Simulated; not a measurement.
**Mn₃SnN: computed property card**

Mn₃SnN:
```
CELL_PARAMETERS angstrom
      3.81639     0.00000     0.00000
      0.00000     3.81639     0.00000
      0.00000     0.00000     3.81639
ATOMIC_POSITIONS crystal
  Mn 0.00000 0.50000 0.50000
  Mn 0.50000 0.00000 0.50000
  Mn 0.50000 0.50000 0.00000
  Sn 0.00000 0.00000 0.00000
  N  0.50000 0.50000 0.50000
```
The run is spin-polarised; directions of the spins, atom by atom: ↑ ↑ ↑ 0 0.

Space group Pm-3m (No. 221), anti-perovskite; conventional cell a = b = c = 3.816 Å, α = β = γ = 90.00°.

Method: PBEsol (plane waves, PAW). Geometry: relaxed at this level of theory. Other levels are named where they apply.

**Cell and energy**

- Volume per atom = 11.12 Å³
- Density = 8.89 g/cm³
- Formation energy from the elements (no fitted shifts) = -0.22 eV/atom

**Electronic structure**

- Electronic character = metallic (no gap)
- Density of states at the Fermi level = 0.89 states/eV per atom (mean over ±0.08 eV)

**Magnetism**

- Magnetic order: ferromagnetic
- Net moment: 0.48 μB per atom

**Mechanics**

- Bulk modulus (Birch–Murnaghan fit): 240 GPa
- Pressure derivative B′: 5.1
- Mechanical stability: stable (all eigenvalues of C positive)
- Hill bulk and shear moduli: 244 and 131 GPa
- Young's modulus: 332 GPa
- Poisson's ratio: 0.27
- Debye temperature from the elastic constants: 569 K

The workflow started from a Materials Project entry (that database holds measured and hypothetical structures alike); the Crystallography Open Database files this formula in space group No. 221, but the cells were not matched. Its standing as an ambient phase is unchecked. The cell was relaxed with PBEsol under the symmetry of its start; whether a distortion lowers the energy is not shown. Magnetic state: ferromagnetic, chosen from 4 collinear starts compared on coarse meshes (ties went to the first, and starts can fall back to one state), not a proven ground state. No Hubbard U is applied. As this level gives no gap, shear constants depend on the k-mesh and smearing (Fermi–Dirac, 0.1 eV here). Point labels and valley counts follow the cell and symmetry of the run, lower than the named group. The references are the lowest solids computed at this level, not always the standard phases (solids in place of the gases). Spin–orbit coupling is left out wherever it is not named.

Potentials: the later of the program's two PAW sets.
